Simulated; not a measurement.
The relaxed structure here is a generated cell of Si2W: the first start was made by a random draw of sites in a space group, and the end was not matched to a known phase here, so it may be hypothetical. Known forms of Si2W include space group No. 139.

The end point of a relaxation of Si$_{2}$W. Space group Cccm (No. 66). Method: PBE (plane waves to 420 eV, PAW, scalar-relativistic).

```cif
data_Si8W4
_chemical_formula_sum 'Si8 W4'
_space_group_name_H-M_alt 'Cccm'
_space_group_IT_number 66
_space_group_name_Hall '-C 2 2c'
_cell_length_a 6.17229
_cell_length_b 6.30884
_cell_length_c 5.08678
_cell_angle_alpha 90.000
_cell_angle_beta 90.000
_cell_angle_gamma 90.000
loop_
_space_group_symop_operation_xyz
  'x, y, z'
  '-x, -y, -z'
  '-x, -y, z'
  'x, y, -z'
  'x, -y, -z+1/2'
  '-x, y, z+1/2'
  '-x, y, -z+1/2'
  'x, -y, z+1/2'
  'x+1/2, y+1/2, z'
  '-x+1/2, -y+1/2, -z'
  '-x+1/2, -y+1/2, z'
  'x+1/2, y+1/2, -z'
  'x+1/2, -y+1/2, -z+1/2'
  '-x+1/2, y+1/2, z+1/2'
  '-x+1/2, y+1/2, -z+1/2'
  'x+1/2, -y+1/2, z+1/2'
loop_
_atom_site_label
_atom_site_type_symbol
_atom_site_symmetry_multiplicity
_atom_site_Wyckoff_symbol
_atom_site_fract_x
_atom_site_fract_y
_atom_site_fract_z
_atom_site_occupancy
Si1 Si 8 l 0.11239 0.36331 0.00000 1
W1 W 4 a 0.00000 0.00000 0.25000 1
```
(The calculation used a cell of 6 atoms; values per cell refer to that cell.)

```yaml
volume_per_atom: 16.51 Å³
band_gap: no gap (metallic)
Density of states at the Fermi level: about 0.41 states/eV/atom (0.05 eV Fermi–Dirac broadening, 11×11×9 k-mesh)
shortest_distances: Si–Si 2.21 Å; W–W 2.54 Å; Si–W 2.71 Å
k-mesh: 11×11×9
```

Band energies at high-symmetry points (eV from the Fermi level; labels of this space group; no spin-orbit coupling), from −5 eV up to 1.5 eV:

| point | energies |
|---|---|
| Γ | -4.92 -4.27 -3.85 -3.84 -2.83 -1.92 -0.14 0.66 0.91 1.33 |
| Y | -4.76 -4.52 -4.41 -2.99 -2.29 -2.19 -1.40 -1.06 -0.38 0.74 0.87 1.44 |
| C0 | -4.76 -4.52 -4.40 -2.99 -2.29 -2.19 -1.42 -1.07 -0.36 0.74 0.86 1.45 |
| Σ0 | -4.76 -4.52 -4.40 -2.99 -2.29 -2.19 -1.42 -1.07 -0.36 0.74 0.86 1.45 |
| Z | -4.67 -4.67 -3.70 -3.70 -2.82 -2.82 -1.67 -1.67 -1.32 -1.32 0.06 0.06 0.67 0.67 |
| A0 | -4.72 -4.72 -4.57 -4.57 -1.02 -1.02 -0.81 -0.81 -0.44 -0.44 -0.09 -0.09 0.26 0.26 |
| E0 | -4.72 -4.72 -4.57 -4.57 -1.02 -1.02 -0.81 -0.81 -0.44 -0.44 -0.09 -0.09 0.26 0.26 |
| T | -4.68 -4.68 -4.62 -4.62 -1.02 -1.02 -0.81 -0.81 -0.44 -0.44 -0.09 -0.09 0.26 0.26 |

The calculation was run without spin polarisation, so magnetism was not tested.

The run could not lose the symmetry of its start, so the end can be a saddle point.
